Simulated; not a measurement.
C (space group P6/mmm)

```
CELL_PARAMETERS angstrom
      2.44451     0.00000     0.00000
     -1.22225     2.11701     0.00000
      0.00000     0.00000    20.08526
ATOMIC_POSITIONS crystal
  C  0.66667 0.33333 0.00000
  C  0.33333 0.66667 0.00000
```

The slice is a (0001) plane (indices of the conventional cell) through the point (0.333, 0.667, 0.000) (fractional), spanned by u = [110] and v = [1 -1 0] in vectors of this cell: u (2.44 Å) and v (4.23 Å, at 90° to u). It covers one period; positions are fractions (u, v).

Calculation: LDA (plane waves to 420 eV, PAW, scalar-relativistic). k mesh 15×15×2. Inside the PAW spheres the values are not all-electron values, and peaks at nuclei hang on which shells count as valence. C was relaxed with its symmetry unable to fall. The PAW data are the program's earlier set. The structure is graphene: a single flat sheet of carbon, repeated every 20.09 Å along c with vacuum between.

Task: What is the ELF at the midpoint of the shortest C–C line in this plane (1.41 Å)?

Result: 0.9.

Task: What is the valence density on the shortest C–C line in this plane (1.41 Å), at its midpoint?

Result: 2.07 e/Å³.

Task: The ELF has a maximum in the middle third of the C–C line. Where, and how high?

Result: 0.94, 0.7 Å from C.

Task: Sketch the electron localisation function (ELF) on this plane as a map.

Result: 
```
|xx%@@#+#@@%x|
|=*@@@=x=@@@*|
|+#@@*xxx*@@#|
|=+*#=xxx=#*+|
|.:-+*+++*+-:|
|  :+%@@@%+: |
|  :+%@@@%+: |
| .-+*###*+-.|
|-=+*=xxx=*+=|
|+*%%+xxx+%%*|
|+#@@%xxx%@@#|
|x=@@@*=*@@@=|
|xx*@@#+#@@*x|
|xx=#*+=+*#=x|
|++*+-:.:-+*+|
|@@%+:   :+%@|
|@@%+:   :+%@|
|##*+-. .-+*#|
|xx=*+=-=+*=x|
|xx+%%*+*%%+x|
```
Scale: ten equal steps from 0.04 (start of ' ') to 0.94 (end of '@'), in the order ' .:-=+*#%@'. Values: electron localisation function (ELF). The map has 12 points along u (one character each, u = 0 at the left) and 20 along v (v = 0 in the bottom row). Points within 0.3 Å of a nucleus are blanked (x), as the pseudised field means little there.
